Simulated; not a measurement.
Input:

Input:
```yaml
crystal:
  lattice:
    - [5.0952833366, 0.0, 0.0]
    - [0.0, 3.358571036, 0.0]
    - [0.0, 0.0, 5.5699305531]
  atoms:
    - { symbol: Si, position: [0.8212863137, 0.75, 0.5841046883] }
    - { symbol: Si, position: [0.1787136863, 0.25, 0.4158953117] }
    - { symbol: Si, position: [0.6787136863, 0.25, 0.0841046883] }
    - { symbol: Si, position: [0.3212863137, 0.75, 0.9158953117] }
    - { symbol: Ni, position: [0.5077687309, 0.25, 0.689136236] }
    - { symbol: Ni, position: [0.4922312691, 0.75, 0.310863764] }
    - { symbol: Ni, position: [0.9922312691, 0.75, 0.189136236] }
    - { symbol: Ni, position: [0.0077687309, 0.25, 0.810863764] }
kpoints:
  mp_grid: { grid: [8, 12, 8] }
  band_path:
    path:
      - [[0.0, 0.0, 0.0], [0.5, 0.0, 0.0], [0.5, 0.5, 0.0], [0.0, 0.5, 0.0], [0.0, 0.0, 0.0], [0.0, 0.0, 0.5], [0.5, 0.0, 0.5], [0.5, 0.5, 0.5], [0.0, 0.5, 0.5], [0.0, 0.0, 0.5]]  # Γ-X-S-Y-Γ-Z-U-R-T-Z
      - [[0.5, 0.0, 0.0], [0.5, 0.0, 0.5]]  # X-U
      - [[0.0, 0.5, 0.0], [0.0, 0.5, 0.5]]  # Y-T
      - [[0.5, 0.5, 0.0], [0.5, 0.5, 0.5]]  # S-R
    npoints: 9
hamiltonian:
  xc: r2scan
  pseudopotentials: { paw: { folder: ./paw }, kind: paw }
scf:
  n_extra_bands: 16
  convergence: { dr2_threshold: 0.0000000001 }
  occupations: { method: gaussian, width: 0.05 }
checkpoint: { write: metal.run }
output:
  forces: true
  stress: true
  eigenvalues: true
  cutoff_correction: 700 eV
  dos:
    e_range: [-15.0, 12.0]
    de: 0.05
    nscf_kmesh: { grid: [12, 18, 11] }
    projected: { site_lists: { cell: [Ni, Si] } }
```

Output (shortened):

```
Pseudopotential: Si, paw, valence charge 4
Pseudopotential: Ni, paw, valence charge 18
Functional definition: r2SCAN
Crystal: 8 atoms, lattice volume = 95.318 Å³
Basis set: ecut = 500 eV, 2395 PW (Γ), exchange–correlation on 160×100×180 points (64 copies of the dense FFT grid, shifted against one another)
Bands: 60, of which v1, the nominal top of the filled ones, is band 44 counted from 1 (43 counted from 0)
Symmetry: 8 space group operations
Space group: Pnma (ITA 62), of the structure as read, at distance tolerance 4.6e-5 Å
k-points: 175 of 768
SCF iter   1: F=—  HF=-25942.697019 eV  |F-HF|=—  |Δ(HF+E_count)|=         —  Δρ=1.17e-1  dr2=1.27e1  dr2_τ=4.01e-1  ethr=3.10e-3  ⟨swp⟩=5.8  Hψ=42274  notcnv=0  defer=391
preconditioner: auto → Kerker (q_TF=auto, 2.692 Å⁻¹)
SCF iter   2: F=—  HF=-25942.339839 eV  |F-HF|=—  |Δ(HF+E_count)|=   3.57e-1  Δρ=1.17e-1  dr2=6.17e0  dr2_τ=4.32e-2  ethr=3.10e-3  ⟨swp⟩=3.0  Hψ=21981  notcnv=0  defer=1699
SCF iter   3: F=—  HF=-25941.365458 eV  |F-HF|=—  |Δ(HF+E_count)|=   9.74e-1  Δρ=3.24e-2  dr2=1.49e0  dr2_τ=9.69e-3  ethr=3.10e-3  ⟨swp⟩=4.0  Hψ=21827  notcnv=0  defer=1687
SCF iter   4: F=—  HF=-25941.192595 eV  |F-HF|=—  |Δ(HF+E_count)|=   1.73e-1  Δρ=2.06e-2  dr2=2.11e-1  dr2_τ=1.15e-3  ethr=1.69e-3  ⟨swp⟩=2.1  Hψ=13385  notcnv=0  defer=1682
SCF iter   5: F=—  HF=-25941.210992 eV  |F-HF|=—  |Δ(HF+E_count)|=   1.84e-2  Δρ=7.19e-3  dr2=4.09e-2  dr2_τ=4.80e-4  ethr=2.40e-4  ⟨swp⟩=3.2  Hψ=16789  notcnv=0  defer=1689
SCF iter   6: F=—  HF=-25941.209345 eV  |F-HF|=—  |Δ(HF+E_count)|=   1.65e-3  Δρ=5.57e-3  dr2=2.07e-2  dr2_τ=1.64e-4  ethr=4.65e-5  ⟨swp⟩=2.0  Hψ=9440  notcnv=0  defer=1689
SCF iter   7: F=—  HF=-25941.208356 eV  |F-HF|=—  |Δ(HF+E_count)|=   9.89e-4  Δρ=4.15e-4  dr2=1.87e-4  dr2_τ=9.45e-6  ethr=2.35e-5  ⟨swp⟩=1.8  Hψ=10520  notcnv=0  defer=1689
SCF iter   8: F=—  HF=-25941.208427 eV  |F-HF|=—  |Δ(HF+E_count)|=   7.06e-5  Δρ=7.83e-5  dr2=6.38e-6  dr2_τ=9.71e-8  ethr=2.13e-7  ⟨swp⟩=2.0  Hψ=13552  notcnv=0  defer=1689
SCF iter  13: F=-25941.208424 eV  HF=-25941.208424 eV  |F-HF|=1.82e-11  |Δ(HF+E_count)|=  7.64e-11  Δρ=1.12e-7  dr2=1.10e-11  dr2_τ=2.31e-13  ethr=1.00e-12  ⟨swp⟩=4.1  Hψ=31974  notcnv=0
SCF 1 converged in 13 iterations: F = -25941.208424 eV  dr2 = 1.10e-11
NSCF: frozen V_eff on 112 k-points
NSCF: frozen V_eff on 420 k-points
SCF converged after 13 iterations
Free energy (F): -25941.208424 eV
Harris-Foulkes:  -25941.208424 eV  (|F-HF|=1.82e-11)
Internal energy: -25941.206918 eV  (E = F + TS)
E sigma→0 (E₀):  -25941.207671 eV
Entropy (-TS):   -0.001506 eV (-0.188 meV/atom)
Estimated correction to a cutoff of 700 eV: -0.012014 eV
Fermi energy:    14.834785 eV
--- Per-component energies (eV) ---
  E_band       = -1393.820795
  E_kinetic    = 1544.532332
  E_local      = -14978.512518  (includes V_loc(G=0)·N_el)
  E_nonlocal   = -378.912162
  E_hartree    = 7875.513634
  E_xc         = -656.426700
  E_vxc        = -863.247576  (∫ρ·V_xc dr)
  E_paw        = -8748.753237  (= ΣΔE_a)
  E_vpaw       = -2522.460060  (= ΣTr[D̂ρ^β])
  E_aug_tail   = 0.002013  (compensation charges beyond the density's cutoff)
  E_vtau       = 53.749565  (kinetic-family band-sum trace: ∫τ·v_τ [+ j·A + Jᵃ·Aᵃ] dr)
  E_ewald      = -10597.144278
  E_core_change = -1.506002  (= ΣΔE_core)
  E_smearing   = -0.001506  (= −TS)
  E_closure    = 0.000000  (closes the sum)
  Σ components = -25941.208424   (vs F -25941.208424, Δ=0.00e0)
  [band-id]    e_kinetic+e_local+e_nonlocal+2·e_hartree+e_vxc+e_vpaw+e_augmentation_tail+e_vtau = -1393.821137   (vs E_band -1393.820795, Δ=-3.42e-4)
--- Forces (eV/Å), atoms counted from 1 ---
  atom   1  Si    -0.00107595     0.00000000     0.00084243
  atom   2  Si     0.00107595     0.00000000    -0.00084243
  atom   3  Si     0.00107595     0.00000000     0.00084243
  atom   4  Si    -0.00107595     0.00000000    -0.00084243
  atom   5  Ni    -0.00012305     0.00000000    -0.00070236
  atom   6  Ni     0.00012305     0.00000000     0.00070236
  atom   7  Ni     0.00012305     0.00000000    -0.00070236
  atom   8  Ni    -0.00012305     0.00000000     0.00070236
  max |Σ_I F_I| component: 3.25e-19 eV/Å
--- Stress (GPa, compression-positive) ---
       -0.000935       0.000000       0.000000
        0.000000       0.005254       0.000000
        0.000000       0.000000       0.004435
  P = ⅓ Tr σ = 0.0029 GPa (0.029 kbar)
--- Band table (eV; the first three rows and the last of 175) ---
  k-point 0: bands = ["-92.8534", "-92.8496", "-92.8480", "-92.8442", "-51.8178", "-51.8128", "-51.7931", "-51.7841", "-51.7566", "-51.7566", "-51.7362", "-51.7297", "-51.7192", "-51.7128", "-51.7016", "-51.6976", "0.9860", "4.5862", "5.9072", "6.6522", …
  k-point 1: bands = ["-92.8533", "-92.8500", "-92.8476", "-92.8443", "-51.8176", "-51.8129", "-51.7927", "-51.7845", "-51.7566", "-51.7566", "-51.7360", "-51.7301", "-51.7188", "-51.7130", "-51.7015", "-51.6977", "1.0620", "4.2044", "6.1749", "6.6870", …
  k-point 2: bands = ["-92.8530", "-92.8507", "-92.8469", "-92.8446", "-51.8170", "-51.8134", "-51.7918", "-51.7855", "-51.7567", "-51.7566", "-51.7355", "-51.7310", "-51.7179", "-51.7135", "-51.7010", "-51.6982", "1.2885", "3.5030", "6.6099", "6.7867", …
  k-point 174: bands = ["-92.8487", "-92.8487", "-92.8487", "-92.8487", "-51.8038", "-51.8038", "-51.8038", "-51.8038", "-51.7302", "-51.7302", "-51.7302", "-51.7302", "-51.7236", "-51.7236", "-51.7236", "-51.7236", "5.6848", "5.6848", "5.6848", "5.6848", …
```

Cost: around 9 core-minutes (rough) on shared cores.

The cell was relaxed with r²SCAN under the symmetry of its start. No spin polarisation was allowed.

Potentials: the earlier of the program's two PAW sets. The files were generated under PBE; for other functionals the program regenerates the frozen cores, and for LDA and PBEsol the local potential too.

The program is a plane-wave DFT code.
